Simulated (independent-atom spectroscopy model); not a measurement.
**Angle-resolved photoemission from 11 nm Si₃N₄ on SiO₂**

Model calculation of the angle-resolved photoelectron peak ratio of a uniform film on a substrate, with effective attenuation lengths from TPP-2M inelastic mean free paths (nominal band gaps) corrected for elastic scattering by the single-scattering albedo, Dirac-Hartree-Slater cross sections, magic-angle geometry in the dipole approximation. Angles are from the surface normal. Film Si₃N₄ (2.9 g/cm³) on SiO₂ (2.2 g/cm³), photon energy 9251.7 eV, peaks N 1s (film) and O 1s (substrate).

Attenuation lengths: 14.3 nm for the film peak in the film, 14.1 nm for the substrate peak in the film and 17.5 nm in the substrate.

The ratio is R = R∞·[1 − exp(−d/(L_f cos θ))]/exp(−d/(L_s cos θ)), with L_f and L_s the first two lengths and R∞ = 0.5146 the ratio of the bulk signals, which holds the third.

```csv
emission angle (°),film/substrate ratio
0,0.603
10,0.617
20,0.661
30,0.747
40,0.904
45,1.03
50,1.21
55,1.48
```
